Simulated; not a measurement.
# AcPd₃ (AuCu3-type structure)

Level of theory: DFT, PBEsol, scalar-relativistic, no spin polarisation; plane waves to 600 eV with PAW datasets, Γ-centred 8×8×8 mesh, 0.05 eV Gaussian smearing; PAW files: the program's generated set soft_2.

```
Ac Pd
1.0
     4.33142    0.00000    0.00000
     0.00000    4.33142    0.00000
     0.00000    0.00000    4.33142
Ac Pd
1 3
Direct
  0.00000 0.00000 0.00000
  0.00000 0.50000 0.50000
  0.50000 0.50000 0.00000
  0.50000 0.00000 0.50000
```

This is a trial structure made by placing the elements on a prototype's sites, so it needn't be the stable form.

At this volume the pressure is -7.1 GPa, so the search was stopped short, and this level's equilibrium lies at a smaller volume.

The cell has space group Pm-3m (read at 0.01 Å). In it the stress is -7.06, -7.06, -7.06, 0.00, 0.00, 0.00 GPa and the largest force component 0.000 eV/Å. Each change below starts from this cell, without further relaxation. Stress is in GPa, positive in compression, in the order xx, yy, zz, yz, xz, xy; energies are counted from the cell above and are free energies with the smearing's entropy, which match forces and stress in a metal.

Q: What happens when atom 1 (Ac) is moved by 0.12 Å along x?

A: The energy changes by 37.8 meV per cell, and the force on it along the shift is -0.633 eV/Å (−F/u = 5.28 eV/Å²). Stress: -6.76, -6.83, -6.83, 0.00, 0.00, 0.00.
```tsv
atom	Fx (eV/Å)	Fy	Fz
Ac1	-0.633	0.000	0.000
Pd2	-0.010	0.000	0.000
Pd3	0.321	0.000	0.000
Pd4	0.321	0.000	0.000
```
In a harmonic crystal the energy would rise by −½F·u = ½ × 5.28 × 0.12² eV = 38.0 meV, which matches.

Q: What stress follows from an engineering strain of -2 % in yy, atoms carried along?

A: -5.82, -4.31, -5.82, 0.00, 0.00, 0.00 GPa; the energy changes by -57.9 meV per cell.
The change of the stress over the strain gives a clamped-atom stiffness of about 138 GPa for this component, a secant value that lies under the elastic constant in tension and over it in compression, by several per cent for each per cent of strain.

No spin–orbit coupling, a notable omission for heavy elements.

Run times: 3 timed runs behind this (PBEsol single point; inputs of 4 atoms) took 19 to 33 s of wall time each, on 4 threads (processor not recorded). The program was a development build.
